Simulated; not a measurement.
## Taking H out of Sr2H3I

The calculation used DFT PBE, scalar-relativistic, plane waves, PAW.

Plane waves to 420 eV, a k mesh through Γ of 6×6×4 on the computed 6-atom cell and Gaussian smearing (0.02 eV); no spin polarisation for the host; each changed cell takes a mesh and smearing chosen by its own gap and starts from the host's moments or customary ones, or runs without spin. Cells and atoms are relaxed to the nearest stationary point that keeps the symmetry of their start (forces under 0.02 to 0.04 eV/Å, stress under 0.1 to 0.2 GPa); energies are at zero smearing, without zero-point or thermal terms.

Relaxed Sr2H3I (gap on the mesh 2.09 eV):

```
Sr H I
1.0
     4.24633    0.00000    0.00000
    -2.12316    3.67743    0.00000
     0.00000    0.00000    7.71565
Sr H I
2 3 1
Direct
  0.66667 0.33333 0.67809
  0.33333 0.66667 0.32191
  0.00000 0.00000 0.50000
  0.66667 0.33333 0.35840
  0.33333 0.66667 0.64160
  0.00000 0.00000 0.00000
```

Cases, by atom numbers of the cell above: (1) atoms 3, 4, 5 removed; (2) atom 3 removed; (3) atom 5 removed; (4) atoms 3, 4 removed.

Task: Give for each case the energy to move one H into half an H2 molecule and the change of the cell.

Result:
```tsv
case	formula	energy per H (eV)	ΔV (%)	principal strains (%)	space group
1	Sr2I	0.93	+13.9	+9.5 +2.0 +2.0	P-3m1
2	Sr2H2I	0.88	+4.0	+1.9 +1.0 +1.0	P-3m1
3	Sr2H2I	1.38	+1.2	+1.2 0.0 0.0	P3m1
4	Sr2HI	0.92	+8.0	+4.6 +1.6 +1.6	P3m1
```

Step by step, from the lower of at most two arrangements at each filling: 1.00 → 0.67 costs 0.88 eV per H; 0.67 → 0.33 costs 0.95 eV per H; 0.33 → 0.00 costs 0.94 eV per H.

Emptied cells are the nearest stationary points that keep their symmetry and need not be the stable phases of those compositions.

Spin-orbit coupling is left out. Spin polarisation was left out, and a magnetic state may lie lower.

Cost: 5 runs of about 5.5 core-minutes in all, on Intel Xeon Platinum 8259CL (Skylake/Cascade Lake) (shared hosts).